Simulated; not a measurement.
SiO2:
```yaml
crystal:
  lattice:
    - [3.99110, -4.32227, 0.00000]
    - [3.99110, 4.32227, 0.00000]
    - [0.00000, 0.00000, 4.70184]
  atoms:
    - { symbol: Si, position: [0.97268, 0.65221, 0.36586] }
    - { symbol: Si, position: [0.02732, 0.34779, 0.86586] }
    - { symbol: Si, position: [0.65221, 0.97268, 0.63414] }
    - { symbol: Si, position: [0.34779, 0.02732, 0.13414] }
    - { symbol: O, position: [0.51690, 0.10232, 0.39266] }
    - { symbol: O, position: [0.48310, 0.89768, 0.89266] }
    - { symbol: O, position: [0.10232, 0.51690, 0.60734] }
    - { symbol: O, position: [0.89768, 0.48310, 0.10734] }
    - { symbol: O, position: [0.25255, 0.25255, 0.00000] }
    - { symbol: O, position: [0.74745, 0.74745, 0.50000] }
    - { symbol: O, position: [0.13974, 0.86026, 0.25000] }
    - { symbol: O, position: [0.86026, 0.13974, 0.75000] }
```

Relaxed with LDA.

Q: Give the optical modes at the zone centre with their infrared and Raman activity from DFPT, LDA in a plane-wave PAW code.

A: Transverse frequencies, without the LO–TO term; a row sums one degenerate level.

```tsv
ω (cm⁻¹)	degeneracy	IR ((D/Å)²/amu)	Raman (Å⁴/amu)	activity
45	1	0.00	0	silent
99	1	0.00	1.0	Raman
146	1	0.01	0	silent
171	1	0.00	0	silent
198	1	0.00	2.6	Raman
234	1	0.65	0.16	IR+Raman
304	1	0.46	0	IR
307	1	1.20	0.32	IR+Raman
314	1	3.55	0.062	IR+Raman
348	1	0.00	2.0	Raman
369	1	0.74	0	IR
393	1	0.06	0.12	IR+Raman
396	1	0.00	1.7	Raman
404	1	10.91	0	IR
422	1	6.03	0	IR
437	1	0.00	39	Raman
438	1	10.40	0.27	IR+Raman
441	1	11.13	0.23	IR+Raman
606	1	0.00	0	silent
665	1	0.44	0	IR
713	1	2.55	0.056	IR+Raman
775	1	0.00	2.5	Raman
794	1	0.00	3.6	Raman
816	1	6.42	1.1	IR+Raman
820	1	4.75	0.59	IR+Raman
1057	1	0.00	1.4	Raman
1057	1	58.29	0.068	IR+Raman
1067	1	55.28	0.97	IR+Raman
1083	1	36.15	0.79	IR+Raman
1100	1	4.79	0.76	IR+Raman
1141	1	0.92	0.40	IR+Raman
1181	1	15.53	0.41	IR+Raman
1207	1	0.30	0	IR
```

Q: How high does the top mode go among those that the LO–TO term moves?

A: 1266 cm⁻¹ for q along x, 1220 cm⁻¹ for q along y, 1229 cm⁻¹ for q along z.

Space group C222_1. The first step of the workflow began from a Materials Project structure, measured or hypothetical; the Crystallography Open Database files this formula in space group No. 20, but the cells were not matched. It is not the phase usual at ambient conditions (space group No. 92, 152, 154). The cell was relaxed with LDA under the symmetry of its start; its stability against distortions is not shown here.

Potentials: the later of the program's two PAW sets.
